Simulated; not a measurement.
**HfGeN4Si as a free-standing sheet: computed properties**

HfGeN4Si:
```
CELL_PARAMETERS angstrom
      3.07844     0.00000     0.00000
     -1.53922     2.66601     0.00000
      0.00000     0.00000    40.00000
ATOMIC_POSITIONS crystal
  N  0.66667 0.33333 0.41257
  Si 0.00000 0.00000 0.42388
  N  0.00000 0.00000 0.46740
  Hf 0.33333 0.66667 0.49727
  N  0.66667 0.33333 0.52689
  Ge 0.66667 0.33333 0.57317
  N  0.00000 0.00000 0.58743
```
The layer is periodic in x and y and isolated along z.

Method: plane-wave PAW r²SCAN+D4. Lattice and atoms are relaxed at this level; other levels are named.

### Structure

```
Property                                     Value
-------------------------------------  -----------
In-plane lattice                       a = 3.078 Å
Distance between the outermost nuclei       6.99 Å
```

### Electronic structure

```
Item                                                                                                                                          Result
--------------------------------------------------------------------  ------------------------------------------------------------------------------
Band gap                                                                                                                          1.68 eV (indirect)
Valence-band maximum                                                                                                                            at Γ
Conduction-band minimum                                                                                                                         at M
Ionisation potential (Kohn–Sham)                                                            6.55 from the lower, 6.59 eV from the higher vacuum level
Electron affinity (Kohn–Sham)                                                               4.87 from the lower, 4.91 eV from the higher vacuum level
Electron effective mass, in the valley at M                                                                           0.22 along x, 1.2 along y (mₑ)
Hole effective mass, in the valley at Γ                                                                             band 1: 0.97 mₑ; band 2: 0.30 mₑ
Electron effective mass with spin–orbit coupling, in the valley at M  band 1: 0.22 along x, 1.3 along y (mₑ); band 2: 0.21 along x, 1.1 along y (mₑ)
Hole effective mass with spin–orbit coupling, in the valley at Γ                                                                             0.46 mₑ
Step of the vacuum level across the layer                                                                                                    0.04 eV
Gap with spin–orbit coupling                                                                                                                 1.65 eV
HSE06 gap on the r²SCAN+D4 cell                                                                                                              2.35 eV
```

### Charges

```
Property                                                 Result
-------------  ------------------------------------------------
Bader charges  N -2.30 to -1.56, Si +3.10, Hf +2.41, Ge +2.11 e
```

Space group P3m1 (Janus MA2Z4-type). The layer was typed in or built on a layer type; whether it exists free-standing was not checked. Symmetry was held in the r²SCAN+D4 relaxation; its stability against distortions is not shown here. No spin polarisation was allowed. Spin–orbit coupling is left out wherever it is not named. With it, the two lowest conduction bands are a Kramers pair at M and have the same curvature there; their listed masses differ only because the bands split linearly away from M and the masses come from finite steps in k.

Potentials: the later of the program's two PAW sets.
